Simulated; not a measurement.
Formation energies at 0 K from the unnamed program at the r²SCAN level (PAW), against the elements in the same set-up, with no fitted corrections:

| phase | ΔH_f (eV/atom) |
|---|---|
| Ti3Al, P6_3/mmc (Al on 2c, Ti on 6h) | -0.297 |
| TiAl3, I4/mmm (Al on 2b, Al on 4d, Ti on 2a) | -0.433 |
| TiAl, L1₀ or tetragonal B2 | -0.445 |

Question: Is TiAl2, I4_1/amd (Ti on 8e, Al on 8e, Al on 8e) stable against these phases and the elements? Estimate its formation energy too.

Answer: Its ΔH_f is -0.473 eV/atom. The lowest competing mixture is 0.67 TiAl3 + 0.33 TiAl (fractions of atoms) at -0.437 eV/atom, so it lies 36 meV/atom below it and is stable within this set. The full set behind this holds at least three quarters of the ordered compounds of these elements in the selection from the Crystallography Open Database that was checked; others could change the result.

Standing as an ambient phase not checked: TiAl2, I4_1/amd (Ti on 8e, Al on 8e, Al on 8e). Perhaps ordered models of mixed-site phases: TiAl2, I4_1/amd (Ti on 8e, Al on 8e, Al on 8e). All cells were relaxed under the symmetry of their starts (and spin orders); stability against distortions was not tested throughout. Rows with no word on spin ran without spin polarisation.

Potentials: the later of the program's two PAW sets.

Formation energies count from the lowest solids of the elements computed at the same level, not from gases.
